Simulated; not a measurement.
**What settings do to one calculation: (110) slab of diamond, 3.8 Å thick as cut, ended by F**

unnamed code (PAW, plane waves), atoms fixed. The base input:

```yaml
crystal:
  lattice:
    - [1.776901, -1.776901, 0.000000]
    - [0.000000, 0.000000, 3.553803]
    - [-13.625507, -13.625507, 0.000000]
  atoms:
    - { symbol: C, position: [0.999698, 0.976819, 0.399617] }
    - { symbol: C, position: [0.989807, 0.260215, 0.602836] }
    - { symbol: C, position: [0.020492, 0.008378, 0.532873] }
    - { symbol: C, position: [0.026758, 0.246804, 0.469041] }
    - { symbol: C, position: [0.495464, 0.476921, 0.595633] }
    - { symbol: C, position: [0.501316, 0.764323, 0.530802] }
    - { symbol: C, position: [0.518086, 0.496775, 0.466606] }
    - { symbol: C, position: [0.487451, 0.738000, 0.403357] }
    - { symbol: F, position: [0.008387, 0.180470, 0.350712] }
    - { symbol: F, position: [0.040197, 0.034811, 0.651683] }
    - { symbol: F, position: [0.495132, 0.717162, 0.654177] }
    - { symbol: F, position: [0.499091, 0.547422, 0.344710] }
kpoints:
  mp_grid: { grid: [4, 3, 1] }
hamiltonian:
  xc: pbesol
scf:
  occupations: { method: fermi_dirac, width: 0.01 }
output:
  forces: true
  eigenvalues: true
  stress: true
  populations: true
  write_density: true
  write_potential: true
  elf: true
  volumetric_format: npy
```

Command:

```sh
dft run in.yaml --threads 2 --pin off --max-ram 19000MiB --runs-dir r --events-out ev --progress --plain --backend cuda --devices 0, --max-vram 18GiB
```

It converged in 8 iterations and 4 s of wall time on one NVIDIA H100 with 2 processor threads, on a host shared with other runs; peak host memory 1.2 GiB; largest force component 13.25 eV/Å, pressure 27.96 GPa. The cutoff was the default, 420 eV. The base isn't a converged reference: it has few k points, and its atoms are unrelaxed, some of them close together. Each run below changes the keys shown and caps the iterations.

| run | changed | ending | iterations | free energy less the base (meV per atom) | rms change of forces (eV/Å) | change of pressure (GPa) | wall time (s, shared host) |
| --- | --- | --- | --- | --- | --- | --- | --- |
| 1 | mixing beta 0.2, max_iter 100, total_charge 1 | converged | 16 | other zero | 1.983 | -1.79 | 2.8 GPU |
| 2 | ecutwfc 800 eV, xc_grid 3 (2 is the default), max_iter 60 | converged | 8 | -5.8 | 0.011 | -0.03 | 2.3 GPU |
| 3 | n_extra_bands 1, max_iter 2 | not converged | – | – | – | – | – |
| 4 | ecutrho_ratio 1, max_iter 60, k points a 3×3×3 mesh centred on Γ | converged | 9 | -48.0 | 0.318 | -2.16 | 2.4 GPU |
| 5 | mixing beta 1.5, mixing algorithm anderson, max_iter 60 | refused | – | – | – | – | – |
| 6 | ecutwfc 480 eV, mixing algorithm linear, max_iter 60, total_charge 2 | refused | – | – | – | – | – |

«Other zero»: another functional, charge or dispersion term moves the zero of energy, so the difference says nothing of accuracy.

Question: Which changes leave the result alone, and which of the same physical model moves the forces most?

Answer: None leaves the forces within 0.002 eV/Å. Run 4 (ecutrho_ratio 1, max_iter 60, k points a 3×3×3 mesh centred on Γ) moves them most among the runs with the same functional, charge and dispersion term, by 0.318 eV/Å.

Question: Why did some runs give no result?

Answer: - run 3: did not converge after 2 iterations: dr2 = 2.44e-2 (threshold 1.00e-7), under the density mixer `msr1`, which `scf.mixing.algorithm: auto` chose by the deck's other keys (type `scf.mixing.algorithm: msr1` to keep it);
- run 5: invalid value for `scf.mixing.beta`: must be finite and in (0, 1]; got 1.5
- run 6: YAML parse error: error: line 28 column 24: unknown variant `linear`, expected one of auto, anderson, broyden, msr1
